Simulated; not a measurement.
CoCl₂:
Space group R-3m, hexagonal axes (No. 166); a = 3.535 Å, b = 3.535 Å, c = 17.353 Å, α = 90.00°, β = 90.00°, γ = 120.00°

| atom | site | symmetry | x | y | z |
|---|---|---|---|---|---|
| Co | 3a | -3m | 0.0000 | 0.0000 | 0.0000 |
| Cl | 6c | 3m | 0.0000 | 0.0000 | 0.2572 |
(The calculation used a cell of 3 atoms; values per cell refer to that cell.)
The run is spin-polarised, in the one order tried: ferromagnetic.

Relaxed at zero pressure with r²SCAN+D4 in a plane-wave PAW code.

Q: The volume is lowered by 9 % and shape and atoms relax at that volume. What pressure results, and how do the axes share the change?

A: 3.1 GPa; a -1.7 %, b -1.7 %, c -5.8 %; the energy rises by 16 meV/atom.

Q: The gap sampled on the k-mesh is 1.54 eV before. And after?

A: 1.46 eV.

Q: Give the new structure.

A: 
Space group R-3m, hexagonal axes (No. 166); a = b = 3.4732 Å, c = 16.3535 Å, α = β = 90.00°, γ = 120.00°

```csv
atom,site,symmetry,x,y,z
Co,3a,-3m,0.0000,0.0000,0.0000
Cl,6c,3m,0.0000,0.0000,0.2523
```

The phase is kept; no other phase was compared at this pressure.

The workflow started from a Materials Project entry (that database holds measured and hypothetical structures alike); the Crystallography Open Database files this formula in space group No. 166, but the cells were not matched. Its standing as an ambient phase is unchecked. The cell was relaxed with r²SCAN+D4 under the symmetry of its start; its stability against distortions is not shown here. Magnetic state: ferromagnetic, the only order run, not a proven ground state. The cell computed holds one magnetic atom, so no antiferromagnetic order was within reach. Other orbital occupations within this spin state were not tried. No Hubbard U is applied.

Potentials: the later of the program's two PAW sets.
